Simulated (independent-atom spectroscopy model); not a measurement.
Photoelectron survey of MnH₄Br₂O₂

Material: MnH₄Br₂O₂, density 2.977 g/cm³ (from a DFT-relaxed cell). Simulated survey. Each area is atoms × Dirac-Hartree-Slater cross section × dipole angular factor (unpolarised light) × TPP-2M mean free path, with flat transmission and tabulated elemental binding energies, so there are no chemical shifts. The TPP-2M gap parameter is set to 0, which shortens the paths if the solid is an insulator. At this photon energy non-dipole terms are ignored and TPP-2M is extrapolated. Listed are full shells bound by more than 14 eV, with kinetic energy above 150 eV and area above 1 % of the strongest (a doublet is listed only if both partners pass the cuts on binding and kinetic energy, and then whole if its stronger partner passes 1 %); Auger lines and the 2s levels of N, O and F are left out, and shallow levels are bands in real solids.

Conditions: photon energy 9251.7 eV, 54.7° between source and analyser.

| binding energy (eV) | assignment | relative intensity |
| --- | --- | --- |
| 27.0 | Br 4s | 2.1 |
| 47.2 | Mn 3p | 1.4 |
| 82.3 | Mn 3s | 2.8 |
| 182.0 | Br 3p3/2 | 11.7 |
| 189.0 | Br 3p1/2 | 6.6 |
| 257.0 | Br 3s | 18.0 |
| 532.0 | O 1s | 6.3 |
| 638.7 | Mn 2p3/2 | 6.8 |
| 649.9 | Mn 2p1/2 | 3.6 |
| 769.1 | Mn 2s | 18.7 |
| 1550.0 | Br 2p3/2 | 72.1 |
| 1596.0 | Br 2p1/2 | 40.0 |
| 1782.0 | Br 2s | 96.4 |
| 6539.0 | Mn 1s | 100.0 |

Question: How do the shares of the listed intensity compare with the atomic fractions?

Answer: Br: 63.9 % of the intensity, 22.2 % of the atoms; Mn: 34.5 % of the intensity, 11.1 % of the atoms; O: 1.6 % of the intensity, 22.2 % of the atoms. Subshell cross sections and mean free paths differ from peak to peak. No peak is listed for H (not excited, outside the range or under the cut).
